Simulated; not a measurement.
According to PBEsol (plane waves, PAW), MgTiNO in the tetragonal phase (P4/nmm; Ti on 2c, N on 2c, Mg on 2c, O on 2c) relaxes to a = 2.951 Å, c = 8.615 Å. Ti has 6 nearest neighbours from 2.08 Å (octahedral); N has 6 nearest neighbours from 2.08 Å (octahedral); Mg has 6 nearest neighbours from 2.09 Å (octahedral); O has 6 nearest neighbours from 2.09 Å (octahedral). Its formation energy from the elements is -2.26 eV/atom, with no fitted shifts.

Electronic character: metallic (no gap). The magnetic state found is non-magnetic (starting moments vanished).

The bulk modulus is 206 GPa. The highest mode at Γ lies at 585 cm⁻¹.

The start of the workflow was typed in or built on a structure type; neither database checked (COD, Materials Project) lists it. Whether it is the stable phase at ambient conditions was not checked. Symmetry was held in the PBEsol relaxation; its stability against distortions is not shown here. The workflow began spin-polarised and lost its moments. The compound may be a true metal, but semilocal functionals without U, or a wrong spin order, can also close a gap. As this level gives no gap, phonon frequencies hold no LO–TO term and depend on the k-mesh and smearing (Fermi–Dirac, 0.1 eV here). The references are the lowest solids computed at this level, not always the standard phases (solids in place of the gases).

Potentials: the earlier of the program's two PAW sets. The files were generated under PBE; for other functionals the program regenerates the frozen cores, and for LDA and PBEsol the local potential too.
